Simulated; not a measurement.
ZrO$_{2}$:
```cif
data_O8Zr4
_chemical_formula_sum 'Zr4 O8'
_space_group_name_H-M_alt 'P21/c'
_space_group_IT_number 14
_space_group_name_Hall '-P 2ybc'
_cell_length_a 5.12756
_cell_length_b 5.21156
_cell_length_c 5.29560
_cell_angle_alpha 90.000
_cell_angle_beta 99.601
_cell_angle_gamma 90.000
loop_
_atom_site_label
_atom_site_type_symbol
_atom_site_symmetry_multiplicity
_atom_site_Wyckoff_symbol
_atom_site_fract_x
_atom_site_fract_y
_atom_site_fract_z
_atom_site_occupancy
Zr1 Zr 4 e 0.27715 0.04328 0.20950 1
O1 O 4 e 0.07005 0.33656 0.34128 1
O2 O 4 e 0.55137 0.25772 0.02052 1
```

Relaxed at zero pressure with PBEsol (plane waves, PAW).

Q: The volume is lowered by 9 % and shape and atoms relax at that volume. What pressure results, and how do the axes share the change?

A: 14.3 GPa; a -3.7 %, b -0.2 %, c -6.0 %; the energy rises by 45 meV/atom.

Q: The gap sampled on the k-mesh is 3.60 eV before. And after?

A: 4.25 eV.

Q: Give the new structure.

A: 
Space group P2₁/c (No. 14); a = 4.9380 Å, b = 5.2014 Å, c = 4.9761 Å, α = 90.00°, β = 96.55°, γ = 90.00°

```json
[
 {"atom": "Zr", "site": "4e", "symmetry": "1", "x": "0.2753", "y": "0.0375", "z": "0.2167"},
 {"atom": "O", "site": "4e", "symmetry": "1", "x": "0.0989", "y": "0.3851", "z": "0.2970"},
 {"atom": "O", "site": "4e", "symmetry": "1", "x": "0.5564", "y": "0.2615", "z": "0.0090"}
]
```

The phase is kept; no other phase was compared at this pressure.

Space group P2_1/c. The PBEsol relaxation kept the symmetry of its start. No spin polarisation was allowed. Scalar-relativistic: spin–orbit coupling is off unless named, which matters more the heavier the elements.

Potentials: the earlier of the program's two PAW sets. The files were generated under PBE; for other functionals the program regenerates the frozen cores, and for LDA and PBEsol the local potential too.
